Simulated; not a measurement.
CsCl:
```xyz
2
Lattice="0.0000 3.5385 3.5385 3.5385 0.0000 3.5385 3.5385 3.5385 0.0000" Properties=species:S:1:pos:R:3 pbc="T T T"
Cs     0.0000     0.0000     0.0000
Cl     3.5385     3.5385     3.5385
```

Tensor components refer to the Cartesian frame of this cell.

Task: Give the high-frequency dielectric tensor and the Born effective charge tensors of the independent atoms from DFPT, the unnamed program at the PBE level (PAW).

Result: 
ε∞:
```
2.36  0.00  0.00
0.00  2.36  0.00
0.00  0.00  2.36
```
Z* of atom 1 (Cs), rows: field, columns: displacement, in e:
```
1.24  0.00  0.00
0.00  1.24  0.00
0.00  0.00  1.24
```
Z* of atom 2 (Cl), rows: field, columns: displacement, in e:
```
-1.24   0.00   0.00
 0.00  -1.24   0.00
 0.00   0.00  -1.24
```

Static charges for comparison (Bader): Cs1 +0.85, Cl2 -0.85 e. Born charges measure polarisation by displacement and can exceed these by far.

Space group Fm-3m (rock salt). The first step of the workflow began from a Materials Project structure, measured or hypothetical; the Crystallography Open Database files this formula in space group No. 225, but the cells were not matched. It is not the phase usual at ambient conditions (space group No. 221). Symmetry was held in the PBE relaxation; phonons on a q-mesh show no instability. Scalar-relativistic: spin–orbit coupling is off unless named, which matters more the heavier the elements.

Potentials: the later of the program's two PAW sets.
